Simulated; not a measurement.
A generated cell, not matched to a known phase here, of Tl₄AuBr₃: Pmmm (No. 47), oP8; a = 4.5805 Å, b = 6.3155 Å, c = 8.8956 Å, α = β = γ = 90.00°; Br 1e (0.000, 0.500, 0.000); Br 2s (0.500, 0.000, 0.253); Au 1g (0.000, 0.500, 0.500); Tl 1a (0.000, 0.000, 0.000); Tl 2t (0.500, 0.500, 0.279); Tl 1c (0.000, 0.000, 0.500). Calculation: PBEsol (plane waves to 420 eV, PAW, scalar-relativistic). Element references, the lowest calculated here: Au (Fm-3m), Tl (P6₃/mmc), Br (Cmce).

What is the computed formation energy of this Pmmm form of Tl4AuBr3 from the elements (PBEsol)?

-0.51 eV/atom.

A lower structure of this composition may exist.

Static energies, no anion corrections, no zero-point energy. Values are rounded to 0.01 eV/atom. Not shown to be the ambient phase of their composition (a lower form may be missing, and a cell relaxed within its start's symmetry can be a saddle point): Tl4AuBr3 (Pmmm). Spin-orbit coupling is missing from these energies, which matters for elements this heavy. The compounds carry no spin polarisation. No Hubbard U is applied.
